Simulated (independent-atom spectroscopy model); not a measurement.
## X-ray reflectivity of Bi₂Se₃ / MoSe₂ / ZnO / In₂O₃ / GaAs

Simulated: specular X-ray reflectivity by Parratt recursion with Névot-Croce roughness and Henke factors; no beam divergence or background; θ is the grazing angle of incidence, not 2θ. Photon energy 8047.8 eV; layers from the top.

```tsv
layer	density (g/cm³)	thickness (nm)	roughness of its top (nm)
Bi₂Se₃	6.31	12.1	0.93
MoSe₂	6.15	2.4	0.8
ZnO	5.5	4	0.8
In₂O₃	6.16	3.32	0.19
GaAs	5.32	substrate	0.47
```

```
θ (°)  log₁₀ R
 0.09    -0.02
 0.13    -0.03
 0.17    -0.05
 0.21    -0.07
 0.25    -0.09
 0.29    -0.15
 0.33    -0.43
 0.37    -1.15
 0.41    -1.23
 0.45    -1.41
 0.49    -1.94
 0.53    -2.27
 0.57    -2.07
 0.61    -2.15
 0.65    -2.57
 0.69    -3.27
 0.73    -2.95
 0.77    -2.72
 0.81    -2.82
 0.85    -3.23
 0.89    -3.95
 0.93    -3.81
 0.97    -3.56
 1.01    -3.65
 1.05    -4.00
 1.09    -4.34
 1.13    -4.24
 1.17    -4.19
 1.21    -4.38
 1.25    -4.80
 1.29    -5.08
 1.33    -4.96
 1.37    -5.00
 1.41    -5.28
 1.45    -5.39
 1.49    -5.17
 1.53    -5.12
 1.57    -5.38
 1.61    -6.13
 1.65    -6.02
 1.69    -5.43
 1.73    -5.28
 1.77    -5.40
 1.81    -5.73
 1.85    -5.98
 1.89    -5.79
 1.93    -5.65
 1.97    -5.68
 2.01    -5.87
 2.05    -6.07
 2.09    -6.11
 2.13    -6.05
 2.17    -6.07
 2.21    -6.21
 2.25    -6.40
 2.29    -6.56
 2.33    -6.63
 2.37    -6.69
 2.41    -6.80
 2.45    -6.98
```

The reflectivity stays below one half from 0.33° on. Away from its ends the grid shows 9 minima deeper than 0.02 in log₁₀ R, and log₁₀ R is -7.0 at 2.45°.
